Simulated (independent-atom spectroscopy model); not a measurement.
## Photoelectron survey of CaF₂

Material: CaF₂, density 3.18 g/cm³ (nominal value). Peak areas are calculated for a homogeneous solid (computed cross sections, dipole angular factors, TPP-2M paths, tabulated binding energies of the elements, no chemical shifts). The TPP-2M gap parameter is 11.8 eV. At this photon energy non-dipole terms are ignored and TPP-2M is extrapolated. Listed are full shells bound by more than 14 eV, with kinetic energy above 150 eV and area above 1 % of the strongest (a doublet is listed only if both partners pass the cuts on binding and kinetic energy, and then whole if its stronger partner passes 1 %); Auger lines and the 2s levels of N, O and F are left out, and shallow levels are bands in real solids.

Conditions: photon energy 5414.7 eV, 90° between source and analyser.

```tsv
binding energy (eV)	assignment	relative intensity
44.3	Ca 3s	2.6
346.2	Ca 2p3/2	5.5
349.7	Ca 2p1/2	2.9
438.4	Ca 2s	18.7
685.4	F 1s	28.0
4038.5	Ca 1s	100.0
```

Problem. How do the shares of the listed intensity compare with the atomic fractions?

Solution. Ca: 82.3 % of the intensity, 33.3 % of the atoms; F: 17.7 % of the intensity, 66.7 % of the atoms. Subshell cross sections and mean free paths differ from peak to peak.
